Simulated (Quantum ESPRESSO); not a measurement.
```xyz
10
Lattice="5.7553 0.0000 0.0000 0.0000 5.5691 5.5686 0.0000 -5.5691 5.5686" Properties=species:S:1:pos:R:3 pbc="T T T"
Cs     2.8776     0.0000     5.6515
Cs     2.8776     0.0000     0.0636
Pb     0.0000     2.7832     2.8645
Pb     0.0000    -2.7832     2.8645
Cl     0.0000    -3.4440     5.6486
Cl     0.0000     3.4440     5.6486
Cl     2.8776    -2.7893     2.8668
Cl     2.8776     2.7893     2.8668
Cl     0.0000     0.0000     7.7818
Cl     0.0000     0.0000     3.5257
```
The cell comes from the Materials Project (a computed structure). It is CsPbCl3 in Amm2; whether this form has been observed was not checked. Stability against distortions was not tested.

A lattice sum over point charges, one formal value an element (Cs +1, Pb +2, Cl -1), with no Sternheimer factor, costs far less than a self-consistent run. Taken along the main axis of each site's self-consistent tensor, it gives:

```tsv
site	V along that axis, point charges (a.u.)
Cs1 (atom 1)	0.004
Cs2 (atom 2)	0.004
Pb (atoms 3, 4)	0.001
Cl1 (atoms 5, 6)	0.031
Cl2 (atoms 7, 8)	0.033
Cl3 (atom 9)	0.031
Cl4 (atom 10)	0.031
```

Problem. How do the values of a PBE PAW density (pw.x of a modified build of Quantum ESPRESSO, JTH datasets) with the all-electron reconstruction of Petrilli and co-workers compare?

Solution. 
```csv
site,"Vzz, PAW (a.u.)",PAW over point charges
Cs1,0.557,130
Cs2,0.559,130
Pb,0.239,–
Cl1,0.875,28
Cl2,0.893,27
Cl3,0.877,28
Cl4,0.876,28
```
  Cores are frozen. Against all-electron runs on small test molecules, this scheme's |Vzz| missed by −3 to −9 % on Cl. Cs, Pb had no test against all-electron runs. Spin–orbit coupling is left out, a limit on Cs, Pb.
